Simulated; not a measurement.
A starting guess for WS:

```
CELL_PARAMETERS angstrom
      3.20000     0.00000     0.00000
     -1.60000     2.77128     0.00000
      0.00000     0.00000     3.12000
ATOMIC_POSITIONS crystal
  W  0.00000 0.00000 0.00000
  S  0.33333 0.66667 0.50000
```

Spin-polarised; directions of the starting spins, atom by atom: ↑ 0.

Q: What pressure does the unnamed program at the PBEsol level (PAW) find here?

A: 7.8 GPa.

Q: Cell and atoms are relaxed under the start's symmetry. What changes?

A: The volume grows by 1.5 % and the energy changes by -39 meV/atom; space group P-6m2. Structure at the end of this first relaxation, on a coarse k-mesh:
```
CELL_PARAMETERS angstrom
      3.06745     0.00000     0.00000
     -1.53373     2.65649     0.00000
      0.00000     0.00000     3.44701
ATOMIC_POSITIONS crystal
  W  0.00000 0.00000 0.00000
  S  0.33333 0.66667 0.50000
```

The start of the workflow was typed in or built on a structure type; neither database checked (COD, Materials Project) lists it. Whether it is the stable phase at ambient conditions was not checked. Symmetry was held in the PBEsol relaxation; whether a distortion lowers the energy is not shown. The workflow began spin-polarised and lost its moments. Scalar-relativistic: spin–orbit coupling is off unless named, which matters more the heavier the elements.

Potentials: the earlier of the program's two PAW sets. The files were generated under PBE; for other functionals the program regenerates the frozen cores, and for LDA and PBEsol the local potential too.
